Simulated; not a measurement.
**Is this Na₄Hg stable against decomposition?**

Computed with DFT PBE, scalar-relativistic, plane waves, PAW. All cells share a 420 eV cutoff and Γ-centred k meshes spaced at most about 0.3 Å⁻¹ (about 0.25 or finer for metals, 2π included). No spin polarisation.

Formation energies are uncorrected and refer to the elements' standard structures at the same level. The references include crystalline Hg.

All energies are static (0 K, no zero-point motion). These runs have no spin–orbit coupling, which can matter for Hg.

The competitors are the elements and 6 reference phases of this chemical system (from databases or known types: Na3Hg, Na3Hg2, Na8Hg3, NaHg, NaHg2, NaHg3), relaxed at the same level; other known phases may be missing.

The candidate was reached from: random cell.

```cif
data_structure
_symmetry_space_group_name_H-M 'Pm-3m'
_symmetry_Int_Tables_number 221
_cell_length_a 5.8742
_cell_length_b 5.8742
_cell_length_c 5.8742
_cell_angle_alpha 90.000
_cell_angle_beta 90.000
_cell_angle_gamma 90.000
_cell_volume 202.70
loop_
_atom_site_label
_atom_site_type_symbol
_atom_site_symmetry_multiplicity
_atom_site_Wyckoff_symbol
_atom_site_fract_x
_atom_site_fract_y
_atom_site_fract_z
_atom_site_occupancy
Na1 Na 1 a 0.00000 0.00000 0.00000 1
Na2 Na 3 c 0.00000 0.50000 0.50000 1
Hg1 Hg 1 b 0.50000 0.50000 0.50000 1
```

Question: Where does it stand against these competitors?

Answer: Not stable. Its formation energy is -0.009 eV/atom. The lowest competing mixture at this composition is this:

```tsv
phase	space group	source	share of atoms	ΔE_f (eV/atom)
Na	-	element	0.2667	-0.0014
Na8Hg3	R-3c (No. 167)	Materials Project	0.7333	-0.179
```

The lowest database cell of Na (-0.0014) lies slightly below the reference, hence the non-zero entry.

The mixture lies at -0.132 eV/atom, and the candidate lies 123 meV/atom above it. The candidate matches no cell in the subsets of the Crystallography Open Database and the Materials Project at hand. It is metastable at best. Whether it is a true minimum wasn't tested by phonons.
